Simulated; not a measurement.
A starting guess for SiMo$_{2}$C:

```xyz
8
Lattice="3.0476 0.0000 0.0000 -1.5238 2.6393 0.0000 0.0000 0.0000 13.1489" Properties=species:S:1:pos:R:3 pbc="T T T"
Si     1.5238     0.8798     3.2872
Si     0.0000     1.7595     9.8617
Mo     1.5238     0.8798    11.9740
Mo     0.0000     1.7595     1.1749
Mo     0.0000     1.7595     5.3996
Mo     1.5238     0.8798     7.7493
C      0.0000     0.0000     0.0000
C      0.0000     0.0000     6.5744
```

What pressure and largest force component does r²SCAN (plane waves, PAW) find here?

-5.9 GPa and 0.76 eV/Å.

Cell and atoms are relaxed under the start's symmetry. What changes?

The volume shrinks by 3.2 % and the energy changes by -49 meV/atom; space group P6_3/mmc. Structure at the end of this first relaxation, on a coarse k-mesh:
```xyz
8
Lattice="3.1008 0.0000 0.0000 -1.5504 2.6853 0.0000 0.0000 0.0000 12.3013" Properties=species:S:1:pos:R:3 pbc="T T T"
Si     1.5504     0.8951     3.0753
Si     0.0000     1.7902     9.2260
Mo     1.5504     0.8951    11.1525
Mo     0.0000     1.7902     1.1487
Mo     0.0000     1.7902     5.0019
Mo     1.5504     0.8951     7.2994
C      0.0000     0.0000     0.0000
C      0.0000     0.0000     6.1506
```

The start of the workflow was typed in or built on a structure type; neither database checked (COD, Materials Project) lists it. Whether it is the stable phase at ambient conditions was not checked. The cell was relaxed with r²SCAN under the symmetry of its start; its stability against distortions is not shown here. The run is not spin-polarised.

Potentials: the earlier of the program's two PAW sets. The files were generated under PBE; for other functionals the program regenerates the frozen cores, and for LDA and PBEsol the local potential too.
